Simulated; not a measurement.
Input:

Input:
```yaml
crystal:
  lattice:
    - [-4.8579414116, 4.8579414116, 4.8579414116]
    - [4.8579414116, -4.8579414116, 4.8579414116]
    - [4.8579414116, 4.8579414116, -4.8579414116]
  atoms:
    - { symbol: La, position: [0.875, 0.125, 0.75] }
    - { symbol: La, position: [0.625, 0.375, 0.25] }
    - { symbol: La, position: [0.75, 0.875, 0.125] }
    - { symbol: La, position: [0.25, 0.625, 0.375] }
    - { symbol: La, position: [0.125, 0.75, 0.875] }
    - { symbol: La, position: [0.375, 0.25, 0.625] }
    - { symbol: Te, position: [0.6496919816, 0.6496919816, 0.6496919816] }
    - { symbol: Te, position: [0.3503080184, 0.5, 0.0] }
    - { symbol: Te, position: [0.5, 0.0, 0.8503080184] }
    - { symbol: Te, position: [0.0, 0.3503080184, 0.5] }
    - { symbol: Te, position: [0.8503080184, 0.5, 0.0] }
    - { symbol: Te, position: [0.1496919816, 0.1496919816, 0.1496919816] }
    - { symbol: Te, position: [0.0, 0.8503080184, 0.5] }
    - { symbol: Te, position: [0.5, 0.0, 0.3503080184] }
kpoints:
  mp_grid: { grid: [6, 6, 6] }
  band_path:
    path:
      - [[0.0, 0.0, 0.0], [0.5, -0.5, 0.5], [0.0, 0.0, 0.5], [0.0, 0.0, 0.0], [0.25, 0.25, 0.25], [0.5, -0.5, 0.5]]  # Γ-H-N-Γ-P-H
      - [[0.25, 0.25, 0.25], [0.0, 0.0, 0.5]]  # P-N
    npoints: 10
hamiltonian:
  xc: r2scan
  pseudopotentials: { paw: { folder: ./paw }, kind: paw }
scf:
  n_extra_bands: 28
  convergence: { dr2_threshold: 0.0000000001 }
  occupations: { method: gaussian, width: 0.05 }
checkpoint: { write: metal.run }
output:
  forces: true
  stress: true
  eigenvalues: true
  cutoff_correction: 700 eV
  dos:
    e_range: [-15.0, 12.0]
    de: 0.05
    nscf_kmesh: { grid: [9, 9, 9] }
    projected: { site_lists: { cell: [La, Te] } }
```

Output (shortened):

```
La: projections on atomic orbitals take those of the free atom [Kr 4d10] 4f0 5s2 5p6 5d1 6s2, of charge +0.00 (hamiltonian.pseudopotentials.projection_atoms) …
Pseudopotential: La, paw, valence charge 11
Pseudopotential: Te, paw, valence charge 16
Functional definition: r2SCAN
Crystal: 14 atoms, lattice volume = 458.582 Å³
Basis set: ecut = 500 eV, 11537 PW (Γ), exchange–correlation on 256×256×256 points (64 copies of the dense FFT grid, shifted against one another)
Bands: 125, of which v1, the nominal top of the filled ones, is band 97 counted from 1 (96 counted from 0)
Symmetry: 24 space group operations
Space group: I-43d (ITA 220), of the structure as read, at distance tolerance 7.7e-5 Å
k-points: 16 of 216 (time reversal used)
SCF iter   1: F=—  HF=-93575.606825 eV  |F-HF|=—  |Δ(HF+E_count)|=         —  Δρ=3.11e-2  dr2=1.02e1  dr2_τ=8.32e-2  ethr=3.10e-3  ⟨swp⟩=6.1  Hψ=7772  notcnv=0
preconditioner: auto → Kerker (q_TF=auto, 2.364 Å⁻¹)
SCF iter   2: F=—  HF=-93574.267832 eV  |F-HF|=—  |Δ(HF+E_count)|=    1.34e0  Δρ=1.60e-2  dr2=1.57e0  dr2_τ=2.75e-2  ethr=3.10e-3  ⟨swp⟩=6.6  Hψ=4945  notcnv=0  defer=293
SCF iter   3: F=—  HF=-93574.374628 eV  |F-HF|=—  |Δ(HF+E_count)|=   1.07e-1  Δρ=6.18e-3  dr2=1.87e-1  dr2_τ=8.68e-3  ethr=8.11e-4  ⟨swp⟩=4.2  Hψ=2577  notcnv=0  defer=293
SCF iter   4: F=—  HF=-93574.443203 eV  |F-HF|=—  |Δ(HF+E_count)|=   6.86e-2  Δρ=1.70e-3  dr2=2.13e-2  dr2_τ=1.83e-4  ethr=9.61e-5  ⟨swp⟩=3.2  Hψ=2824  notcnv=0  defer=317
SCF iter   5: F=—  HF=-93574.451175 eV  |F-HF|=—  |Δ(HF+E_count)|=   7.97e-3  Δρ=6.10e-4  dr2=3.56e-3  dr2_τ=6.41e-5  ethr=1.10e-5  ⟨swp⟩=2.9  Hψ=3295  notcnv=0  defer=317
SCF iter   6: F=—  HF=-93574.451197 eV  |F-HF|=—  |Δ(HF+E_count)|=   2.22e-5  Δρ=2.12e-4  dr2=3.17e-4  dr2_τ=2.34e-6  ethr=1.84e-6  ⟨swp⟩=2.9  Hψ=3563  notcnv=0  defer=317
SCF iter   7: F=—  HF=-93574.451320 eV  |F-HF|=—  |Δ(HF+E_count)|=   1.23e-4  Δρ=6.97e-5  dr2=4.18e-5  dr2_τ=5.18e-7  ethr=1.63e-7  ⟨swp⟩=2.5  Hψ=2505  notcnv=0  defer=317
SCF iter   8: F=—  HF=-93574.451340 eV  |F-HF|=—  |Δ(HF+E_count)|=   2.02e-5  Δρ=2.56e-5  dr2=4.24e-6  dr2_τ=9.58e-8  ethr=2.16e-8  ⟨swp⟩=2.0  Hψ=2416  notcnv=0  defer=317
SCF iter  13: F=-93574.451533 eV  HF=-93574.451533 eV  |F-HF|=1.46e-11  |Δ(HF+E_count)|=  1.46e-11  Δρ=5.97e-8  dr2=1.37e-11  dr2_τ=6.03e-13  ethr=1.00e-12  ⟨swp⟩=20.2  Hψ=13880  notcnv=0
SCF 1 converged in 13 iterations: F = -93574.451533 eV  dr2 = 1.37e-11
NSCF: frozen V_eff on 62 k-points
NSCF: frozen V_eff on 35 k-points
SCF converged after 13 iterations
Free energy (F): -93574.451533 eV
Harris-Foulkes:  -93574.451533 eV  (|F-HF|=1.46e-11)
Internal energy: -93574.436129 eV  (E = F + TS)
E sigma→0 (E₀):  -93574.443831 eV
Entropy (-TS):   -0.015404 eV (-1.100 meV/atom)
Estimated correction to a cutoff of 700 eV: -0.011232 eV
Fermi energy:    11.836451 eV
--- Per-component energies (eV) ---
  E_band       = -2241.640290
  E_kinetic    = 2486.493879
  E_local      = -14736.657276  (includes V_loc(G=0)·N_el)
  E_nonlocal   = 1062.069690
  E_hartree    = 7203.486230
  E_xc         = -1713.533706
  E_vxc        = -1805.804039  (∫ρ·V_xc dr)
  E_paw        = -70225.187402  (= ΣΔE_a)
  E_vpaw       = -3751.422597  (= ΣTr[D̂ρ^β])
  E_aug_tail   = 0.000160  (compensation charges beyond the density's cutoff)
  E_vtau       = 96.707263  (kinetic-family band-sum trace: ∫τ·v_τ [+ j·A + Jᵃ·Aᵃ] dr)
  E_ewald      = -17653.796030
  E_core_change = 2.688327  (= ΣΔE_core)
  E_smearing   = -0.015404  (= −TS)
  E_closure    = 0.000000  (closes the sum)
  Σ components = -93574.451533   (vs F -93574.451533, Δ=0.00e0)
  [band-id]    e_kinetic+e_local+e_nonlocal+2·e_hartree+e_vxc+e_vpaw+e_augmentation_tail+e_vtau = -2241.640460   (vs E_band -2241.640290, Δ=-1.70e-4)
--- Forces (eV/Å), atoms counted from 1 ---
  atom   1  La     0.00000000     0.00000000     0.00000000
  atom   2  La     0.00000000     0.00000000     0.00000000
  atom   3  La     0.00000000     0.00000000     0.00000000
  atom   4  La     0.00000000     0.00000000     0.00000000
  atom   5  La     0.00000000     0.00000000     0.00000000
  atom   6  La     0.00000000     0.00000000     0.00000000
  atom   7  Te    -0.00006100    -0.00006100    -0.00006100
  atom   8  Te    -0.00006100     0.00006100     0.00006100
  atom   9  Te     0.00006100     0.00006100    -0.00006100
  atom  10  Te     0.00006100    -0.00006100     0.00006100
  atom  11  Te    -0.00006100     0.00006100     0.00006100
  atom  12  Te    -0.00006100    -0.00006100    -0.00006100
  atom  13  Te     0.00006100    -0.00006100     0.00006100
  atom  14  Te     0.00006100     0.00006100    -0.00006100
  max |Σ_I F_I| component: 1.05e-17 eV/Å
--- Stress (GPa, compression-positive) ---
        0.001351       0.000000       0.000000
        0.000000       0.001351       0.000000
        0.000000       0.000000       0.001351
  P = ⅓ Tr σ = 0.0014 GPa (0.014 kbar)
--- Band table (eV; the first three rows and the last of 16) ---
  k-point 0: bands = ["-26.5112", "-26.5112", "-26.5112", "-26.5103", "-26.5103", "-26.5096", "-26.5096", "-26.5096", "-26.5087", "-26.5087", "-26.5085", "-26.5085", "-26.5085", "-26.5083", "-26.5083", "-26.5083", "-26.4989", "-26.4980", "-26.4980", …
  k-point 1: bands = ["-26.5115", "-26.5113", "-26.5111", "-26.5103", "-26.5101", "-26.5096", "-26.5095", "-26.5094", "-26.5089", "-26.5088", "-26.5086", "-26.5085", "-26.5085", "-26.5084", "-26.5083", "-26.5083", "-26.4988", "-26.4981", "-26.4979", …
  k-point 2: bands = ["-26.5119", "-26.5116", "-26.5107", "-26.5100", "-26.5099", "-26.5095", "-26.5093", "-26.5091", "-26.5091", "-26.5089", "-26.5087", "-26.5086", "-26.5086", "-26.5085", "-26.5083", "-26.5082", "-26.4986", "-26.4982", "-26.4976", …
  k-point 15: bands = ["-26.5107", "-26.5107", "-26.5107", "-26.5107", "-26.5107", "-26.5107", "-26.5090", "-26.5090", "-26.5090", "-26.5090", "-26.5085", "-26.5085", "-26.5085", "-26.5085", "-26.5085", "-26.5085", "-26.4975", "-26.4975", "-26.4975", …
```

Cost: roughly 21 core-minutes on shared cores.

The workflow started from a Materials Project entry (that database holds measured and hypothetical structures alike); the Crystallography Open Database files this formula in space group No. 220, but the cells were not matched. Whether it is the stable phase at ambient conditions was not checked. Symmetry was held in the r²SCAN relaxation; its stability against distortions is not shown here. Scalar-relativistic: spin–orbit coupling is off unless named, which matters more the heavier the elements.

Potentials: the earlier of the program's two PAW sets. The files were generated under PBE; for other functionals the program regenerates the frozen cores, and for LDA and PBEsol the local potential too.

The program is a plane-wave DFT code.
